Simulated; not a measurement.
Here is the system:

Starting cell, hypothetical ZrPbO₃ (space group R3c):

```xyz
10
Lattice="2.9214 1.6867 4.8094 -2.9214 1.6867 4.8094 0.0000 -3.3734 4.8094" Properties=species:S:1:pos:R:3 pbc="T T T"
Pb     0.0000     0.0000    10.3149
Pb     0.0000     0.0000     3.1008
Zr     0.0000     0.0000    14.2122
Zr     0.0000     0.0000     6.9981
O      1.5415    -0.5508     8.4154
O     -1.2477    -1.0596     8.4154
O     -0.2938     1.6104     8.4154
O      0.2938    -1.7630     6.0107
O     -1.6737     0.6271     6.0107
O      1.3799     1.1359     6.0107
```

The atoms are displaced by Q × the pattern below (from a DFPT mode at Γ, largest move 1; Q in Å), at fixed cell. It is one choice among 2 degenerate patterns.

| atom | x | y | z |
|---|---|---|---|
| Pb1 | -0.002 | -0.004 | 0.000 |
| Pb2 | -0.002 | 0.004 | 0.000 |
| Zr3 | 0.013 | 0.115 | 0.000 |
| Zr4 | 0.013 | -0.115 | 0.000 |
| O5 | 0.357 | -0.232 | 0.299 |
| O6 | -0.358 | -0.181 | 0.263 |
| O7 | -0.046 | -0.826 | -0.562 |
| O8 | -0.046 | 0.826 | 0.562 |
| O9 | -0.358 | 0.181 | -0.263 |
| O10 | 0.357 | 0.232 | -0.299 |

All values below come from PBEsol (plane waves to 420 eV, PAW, scalar-relativistic). k mesh 7×7×7 (Γ-centred), Fermi-Dirac smearing 0.05 eV. E stands for the smeared free energy. Spin-orbit coupling is left out, though Pb is heavy. ZrPbO3 is run without spin polarisation. ZrPbO3 was placed on the given prototype; in this space group it isn't among the measured cells at hand, so it is a hypothetical phase, unless it forms under other conditions; the measured ambient cells at hand have space group No. 55. ZrPbO3 was relaxed with its symmetry unable to fall. The zero of ΔE is the undisplaced structure.

The scan covers Q from -0.180 to 0.180 Å in 13 points.

### Question
Which space group does the distorted structure have?

### Answer
P1 (No. 1), lowered from R3c.

### Question
Is the energy the same for equal positive and negative displacements?

### Answer
Even: the same for both signs.

### Question
What is the energy change at Q = 0.180 Å?

### Answer
954 meV/cell.

### Question
What harmonic wavenumber does the curvature at Q = 0 give?

### Answer
540 cm⁻¹.

(A displaced cell: forces are minus the slopes of the energy, force constants its curvatures, and phonons follow from these.)
